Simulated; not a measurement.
AlBW:
Space group Cmcm (No. 63); a = 3.191 Å, b = 13.916 Å, c = 3.102 Å, α = 90.00°, β = 90.00°, γ = 90.00°

```tsv
atom	site	symmetry	x	y	z
Al	4c	m2m	0.0000	0.6997	0.2500
B	4c	m2m	0.0000	0.5343	0.2500
W	4c	m2m	0.0000	0.0900	0.7500
```
(The calculation used a cell of 6 atoms; values per cell refer to that cell.)

Relaxed with PBEsol.

Problem. Decompose the optical modes at the zone centre into irreducible representations, and say which are infrared and Raman allowed.

Solution. Point group mmm: Γ_opt = 3Ag + 3B1g + 2B1u + 2B2u + 3B3g + 2B3u. Infrared: B1u, B2u, B3u. Raman: Ag, B1g, B3g.

Problem. Assign frequencies (DFPT, DFT-PBEsol with PAW potentials).

Solution. B1g 134, B3g 148, Ag 190, B1u 231, B3u 236, B2u 296, B3g 352, B1g 367, Ag 409, B1u 442, B1g 485, B3u 487, B2u 567, Ag 644, B3g 747 cm⁻¹.

Subscripts of B labels follow the axes of the standard setting.

The first step of the workflow began from a Materials Project structure, measured or hypothetical; the Crystallography Open Database files this formula in space group No. 63, but the cells were not matched. Its standing as an ambient phase is unchecked. The PBEsol relaxation kept the symmetry of its start; whether a distortion lowers the energy is not shown. The run is not spin-polarised. As this level gives no gap, phonon frequencies hold no LO–TO term and depend on the k-mesh and smearing (Fermi–Dirac, 0.1 eV here). Spin–orbit coupling is left out wherever it is not named.

Potentials: the later of the program's two PAW sets.
